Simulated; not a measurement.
# How far is this InB2As3 from the hull?

All numbers below come from DFT PBE, scalar-relativistic, plane waves, PAW. Settings: cutoff 420 eV, Γ-centred meshes spaced at most about 0.3 Å⁻¹, and about 0.25 Å⁻¹ or finer for metals (2π included), Gaussian smearing. No spin polarisation.

The zero of energy is the elements' standard structures at the same level; no fitted shifts are applied.

All energies are static (0 K, no zero-point motion). The reference form of As is held partly by dispersion forces, which this level lacks.

The competitors are the elements and 6 reference phases of this chemical system (from databases or known types: B6As, BAs, In3As, In3B, InAs, InB), relaxed at the same level; other known phases may be missing.

The candidate was reached from: random cell.

```
In B As
1.0
     3.33814    0.00000    0.00000
    -1.66907    2.89091    0.00000
     0.00000    0.00000   11.85103
In B As
1 2 3
Cartesian
  0.0000 0.0000 5.9255
  0.0000 1.9273 3.2827
  1.6691 0.9636 8.5683
  0.0000 0.0000 0.0000
  0.0000 0.0000 9.0994
  0.0000 0.0000 2.7516
```

The lowest competing mixture at this composition:

```csv
phase,space group,source,share of atoms,ΔE_f (eV/atom)
As,-,element,0.2778,-0.0010
B6As,R-3m (No. 166),Materials Project,0.3889,-0.174
InAs,F-43m (No. 216),Materials Project,0.3333,-0.244
```

The lowest database cell of As (-0.0010) lies slightly below the reference, hence the non-zero entry.

Question: What are the hull's energy here, the candidate's formation energy and its margin?

Answer: The hull lies at -0.149 eV/atom, the weighted sum of the last column. The candidate has 0.424 eV/atom, which is 0.57 eV/atom above it. The candidate matches no cell in the subsets of the Crystallography Open Database and the Materials Project at hand. A phase this far over the hull is unlikely to be made.
